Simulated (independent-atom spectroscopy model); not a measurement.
**Ion backscattering of Re₃Br₈Cl**

Material: Re₃Br₈Cl, density 5.291 g/cm³ (from a DFT-relaxed cell). Calculated for a thin film: kinematic factor at the mean atomic weight, Rutherford cross section in the laboratory frame with L'Ecuyer screening, area = atoms × cross section. Energy loss, isotope splitting and nuclear resonances are left out, resolution is ideal, and atoms about as light as the ion give no peak.

Conditions: 2 MeV ⁴He ions, scattering angle 160°.

| energy (keV) | assignment | relative intensity | kinematic factor | cross section (b/sr) |
| --- | --- | --- | --- | --- |
| 1288 | Cl | 1.7 | 0.6441 | 0.388 |
| 1646 | Br | 58.4 | 0.8232 | 1.67 |
| 1840 | Re | 100.0 | 0.9200 | 7.62 |

Problem. How do the shares of the listed intensity compare with the atomic fractions?

Solution. Re: 62.4 % of the intensity, 25.0 % of the atoms; Br: 36.5 % of the intensity, 66.7 % of the atoms; Cl: 1.1 % of the intensity, 8.3 % of the atoms. The Rutherford cross section grows roughly as Z².
